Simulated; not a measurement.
AlGa3N4 in space group Pm (No. 6; Pearson symbol mP8) at seven volumes, PBEsol in a plane-wave PAW code, shape and atoms relaxed at each. One row is withheld.

```
V (Å³/atom)  P (GPa)  gap on the k-mesh (eV)
-----------  -------  ----------------------
10.142         22.10                    3.01
10.476         13.55                    2.79
10.811          6.24                    2.57
11.145          0.00                    2.36
11.479             ?                       ?
11.814         -9.88                    1.96
12.148        -13.75                    1.77
```

**Question.** Fit the shown pressures and predict the withheld one.

**Answer.** P = (3/2)B₀(x^(7/2) − x^(5/2))[1 + (3/4)(B′ − 4)(x − 1)] with x = (V₀/V)^(2/3). Least squares on the six rows gives V₀ = 11.145 Å³/atom, B₀ = 192 GPa, B′ = 4.24. At V = 11.479, x = 0.9805 and P = -5.33 GPa. The run itself gave -5.33 GPa.

**Question.** Do the same for the gap.

**Answer.** A parabola in y = ln(V/V₀) gives E_g = 2.36 + (-6.9)y + (0)y² eV; at y = 0.0295 that is 2.16 eV. The run gave 2.16 eV.

The first step of the workflow began from a Materials Project structure, measured or hypothetical; the Crystallography Open Database copy checked does not list it. With Al and Ga taken as one species the cell has the higher symmetry P6_3mc, so it may be an ordered model of a mixed-site phase. Its standing as an ambient phase is unchecked. The cell was relaxed with PBEsol under the symmetry of its start; of distortions, only those at the zone centre were tested. Scalar-relativistic: spin–orbit coupling is off unless named, which matters more the heavier the elements.

Potentials: the later of the program's two PAW sets.
